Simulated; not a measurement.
The relaxed structure here is a generated cell of Rh: the first start was made by placing the elements on the sites of a structure type, and the end was not matched to a known phase here, so it may be hypothetical. Known forms of Rh include space group No. 225.

One stationary structure of Rh. Space group Fd-3m (No. 227), diamond type. These are PBE (plane waves to 420 eV, PAW, scalar-relativistic) values and carry that method's errors.

Space group Fd-3m, origin choice 1 (No. 227); a = b = c = 5.513 Å, α = β = γ = 90.00°

| atom | site | symmetry | x | y | z |
|---|---|---|---|---|---|
| Rh | 8a | -43m | 0.0000 | 0.0000 | 0.0000 |
(The calculation used a cell of 2 atoms; values per cell refer to that cell.)

For Rh, the volume per atom comes out as 20.95 Å³, the density is 8.16 g/cm³ and the band gap is zero (metallic). The density of states at the Fermi level is about 1.8 states/eV/atom (0.05 eV Fermi–Dirac broadening, 15×15×15 k-mesh), the shortest distances is Rh–Rh 2.39 Å and the k-mesh is 15×15×15.

No spin polarisation in the result.

The run could not lower the symmetry of its start; a shaken copy of this end point relaxes with PBE to Fm-3m (No. 225), 1.11 eV/atom lower.
